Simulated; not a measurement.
PdCl2 (space group Pnnm)

```
CELL_PARAMETERS angstrom
      3.81158     0.00000     0.00000
      0.00000     3.36099     0.00000
     -0.00415     0.00000    11.30923
ATOMIC_POSITIONS crystal
  Pd 0.00000 0.50000 0.00000
  Pd 0.50000 0.00000 0.50000
  Cl 0.37178 0.50000 0.36898
  Cl 0.62822 0.50000 0.63102
  Cl 0.12814 0.00000 0.86900
  Cl 0.87186 0.00000 0.13100
```

The slice is a (010) plane (indices of the conventional cell) through the point (0.128, 0.000, 0.869) (fractional), spanned by u = [010] and v = [100] in vectors of this cell: u (3.36 Å) and v (3.81 Å, at 90° to u). It covers one period; positions are fractions (u, v).

Level of theory: PBEsol (plane waves to 420 eV, PAW, scalar-relativistic). k mesh 9×10×3. Inside the PAW spheres the values are not all-electron values, and peaks at nuclei hang on which shells count as valence. PdCl2 is run without spin polarisation and with no Hubbard U. PdCl2 was relaxed with its symmetry unable to fall. The relaxation of PdCl2 began in P2/m and ended in this group.

Problem. Predict the map of the electron localisation function (ELF) on the slice.

Solution. 
```
v \ u  0.00  0.12  0.24  0.36  0.48  0.60  0.72  0.84  0.96
-----  ----  ----  ----  ----  ----  ----  ----  ----  ----
0.86   0.84  0.86  0.79  0.30  0.11  0.18  0.67  0.86  0.84
0.71   0.80  0.74  0.42  0.13  0.10  0.11  0.28  0.67  0.80
0.57   0.09  0.08  0.05  0.04  0.05  0.05  0.04  0.07  0.09
0.43   0.10  0.08  0.03  0.01  0.01  0.01  0.02  0.06  0.10
0.29   0.88  0.82  0.57  0.12  0.02  0.06  0.40  0.77  0.87
0.14   0.88  0.88  0.80  0.35  0.05  0.17  0.71  0.87  0.88
0.00      x     x  0.82  0.43  0.09  0.23  0.77  0.78     x
```

Values: electron localisation function (ELF). Points within 0.5 Å of a nucleus are blanked (x), as the pseudised field means little there.
